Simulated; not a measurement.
An ordered 4-atom cell of LaLuN2 on the rocksalt lattice (P4/mmm), relaxed with r2SCAN, was run under altered settings. All numbers are computed, without spin polarisation but where a row says otherwise.

```xyz
4
Lattice="3.5761 0.0000 0.0000 0.0000 3.5761 0.0000 0.0000 0.0000 5.0542" Properties=species:S:1:pos:R:3 pbc="T T T"
La    0.0000    0.0000    0.0000
N     0.0000    0.0000    2.5271
Lu    1.7881    1.7881    2.5271
N     1.7881    1.7881    0.0000
```

The base run's other keys:
```yaml
kpoints:
  mp_grid: { grid: [4, 4, 2] }
hamiltonian:
  xc: hse06
scf:
  occupations: { method: fermi_dirac, width: 0.02 }
  n_extra_bands: 5
```

It takes 25 iterations with 1245 plane waves at 420 eV and 12 k points, and leaves a mean stress of +0.94 GPa. The gap over this mesh is 0.400 eV. It ran on 4 threads of Arm Neoverse N1, with other jobs on the host.

Outcomes, with energy and stress as changes against the base:

| setting | outcome | ΔF (meV/atom) | Δ mean stress (GPa) | gap on the mesh (eV) | iterations | wall time |
| --- | --- | --- | --- | --- | --- | --- |
| PBE hybrid, exx coeff 0.75, omega 0.1 1/Å | converged | – | -3.6 | 3.554 | 39 | 32 s |
| PBE hybrid, exx coeff 0.05, unscreened | converged, warned | – | -0.9 | none | 21 | 21 s |
| scf.mixing.beta: 0.05 | converged | 0.0 | 0.0 | 0.400 | 32 | 26 s |

A dash marks a value that wasn't obtained or can't be compared. Stress is positive in compression. The base took 25 s. The base's mesh is coarse for a hybrid, so its own values aren't converged.

- PBE hybrid, exx coeff 0.75, omega 0.1 1/Å. That is 75 % exact exchange, screened with ω = 0.1 1/Å, against HSE06's 25 % screened at 0.208 1/Å. The mean stress moves by -3.6 GPa and the gap on the mesh by +3.154 eV (to 3.554). Totals of different functionals aren't comparable. The program warns that on this mesh the truncation of the exchange isn't bounded, so part of the change can be an error of the mesh.
- PBE hybrid, exx coeff 0.05, unscreened. That is 5 % exact exchange, at all ranges, against HSE06's 25 % screened at 0.208 1/Å. The mean stress moves by -0.9 GPa and the gap on the mesh by -0.473 eV (no gap is left). Totals of different functionals aren't comparable. Warned: filled band counts differ across k points.

Within 1 meV an atom, 0.1 GPa and 0.005 eV of the base stay: scf.mixing.beta: 0.05.

Spin-orbit coupling is left out.

The stress of a hybrid is loosely converged in these runs.

The meshes of the hybrids are coarse, so their gaps aren't converged to the digits shown.
